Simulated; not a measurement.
Ti2CF2:
```yaml
crystal:
  lattice:
    - [3.05501, 0.00000, 0.00000]
    - [-1.52751, 2.64572, 0.00000]
    - [0.00000, 0.00000, 36.00000]
  atoms:
    - { symbol: F, position: [0.33333, 0.66667, 0.43364] }
    - { symbol: Ti, position: [0.66667, 0.33333, 0.46843] }
    - { symbol: C, position: [0.00000, 0.00000, 0.50000] }
    - { symbol: Ti, position: [0.33333, 0.66667, 0.53157] }
    - { symbol: F, position: [0.66667, 0.33333, 0.56636] }
```
Free-standing layer in the xy plane with vacuum along z and no interaction between images.

Relaxed with PBE.

Problem. All from plane-wave PAW PBE, unless another level is named. Give the electronic character.

Solution. metallic.

Problem. Next, the work function?

Solution. 4.80 eV.

Space group P-3m1 (M2XT2 MXene (fcc sites)-type). The layer was typed in or built on a layer type; whether it exists free-standing was not checked. The PBE relaxation kept the symmetry of its start; whether a distortion lowers the energy is not shown. No spin polarisation was allowed. Without spin polarisation and U, an open-shell compound can come out a false metal.

Potentials: the later of the program's two PAW sets.
